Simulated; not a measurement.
Does relaxation matter for the field gradients of PbSe with Cl replacing Se?

Start: a supercell of PbSe (rock salt type, Fm-3m) built from an entry of the Crystallography Open Database (COD), with all atoms left at the host's positions.

Space group Fm-3m (No. 225); a = 18.3639 Å.

```csv
site,Wyckoff,site symmetry,x,y,z
Pb1,32f,.3m,0.3333,0.8333,0.8333
Pb2,24e,4m.m,0.5000,0.0000,0.8333
Pb6,48h,m.m2,0.8333,0.1667,0.0000
Pb27,4a,m-3m,0.0000,0.5000,0.5000
Cl,4b,m-3m,0.5000,0.0000,0.0000
Se29,48i,m.m2,0.6667,0.1667,0.0000
Se32,32f,.3m,0.8333,0.1667,0.1667
Se42,24e,4m.m,0.0000,0.5000,0.3333
```

One atom of each set is listed; the run and its k-mesh use a cell of 54 atoms with edges of 12.99, 12.99, 12.99 Å.

The numbers come from a DFT calculation (PBE, plane waves and PAW, scalar-relativistic, 420 eV cutoff, Γ-centred 2×2×2 k-points, Fermi–Dirac smearing 0.01 eV, cell charge +1).

The largest force at the start is 0.51 eV/Å. Relaxing the ions at fixed cell moves them by 0.106 Å at most (atom 5, Pb) and 0.040 Å rms.

```tsv
site	moved (Å)	first shell before	first shell after	V_zz before (10²¹ V/m²)	η before
Pb1	0.011	6 Se at 3.06 Å	6 Se at 3.06–3.07 Å	0.019	0.00
Pb2	0.106	5 Se at 3.06 Å, 1 Cl at 3.06 Å	5 Se at 2.96–3.05 Å, 1 Cl at 3.17 Å	17.11	0.00
Pb6	0.032	6 Se at 3.06 Å	6 Se at 3.05–3.08 Å	-1.82	0.11
Cl	0.000	6 Pb at 3.06 Å	6 Pb at 3.17 Å	0.00	–
Se29	0.017	6 Pb at 3.06 Å	6 Pb at 3.05–3.07 Å	-1.03	0.38
Se32	0.010	6 Pb at 3.06 Å	6 Pb at 3.06 Å	0.077	0.00
Se42	0.003	6 Pb at 3.06 Å	6 Pb at 2.96–3.08 Å	2.70	0.00
```

(1) What are V_zz and η after the relaxation?

Results:

(1) 

```
site  V_zz after  η after  change of V_zz
 Pb1       0.033     0.00           +0.01
 Pb2        9.95     0.00           -7.16
 Pb6       -1.55     0.18           +0.27
  Cl        0.00        –            0.00
Se29        1.33     0.37               –
Se32       -0.38     0.00           -0.45
Se42        3.59     0.00           +0.89
```

The largest change of V_zz along a kept axis is on Pb2, from 17.11 to 9.95. In per cent, |V_zz| changes by -42 to -15 on Pb, +33 on Se (all sites that start above 0.5, bar those whose gradient vanishes or changes sign or whose main axis turns by over 40°). On Pb6 V_xx and V_yy change places (or their axes turn by over 50°), so the two values of η hide a larger change. V_zz changes sign on Se32 (same axis). On Se29 the largest principal value lies along another axis in the second run, so the two V_zz can't be compared directly. Other sites without a gradient aren't listed.

The defect repeats with the cell of 54 atoms, so it feels its images: sites between two images don't show the values beside a lone defect, and zeros or small values of η there can come from the images' arrangement. A uniform background compensates the cell's charge. Spin–orbit coupling is left out, which by the program's warning shifts gradients at and beside heavy atoms such as Pb by some per cent, and by up to a factor of two. With a gap of 0.3 eV on this mesh, small gradients can still move by 0.1 × 10²¹ V/m² or more as the k-mesh gets denser.
Before: The neighbours have not yet relaxed around the defect (largest force 0.51 eV/Å), so a real crystal will differ.
After: The relaxation keeps the site symmetry m-3m of the start, so the impurity can't leave its site; a start off the site could end lower.

Time and hardware: of two timed runs behind this (inputs of 54 atoms), the shorter took 2.1 min of wall time and the longer 5.9 min, on 4 threads of Arm Neoverse V1. Launch command: `dft run input.yaml --threads 4 --pin off --max-ram 10240MiB --backend cpu --events-out ev --progress --plain --runs-dir out`. The machines were shared with other jobs. The program was a development build.
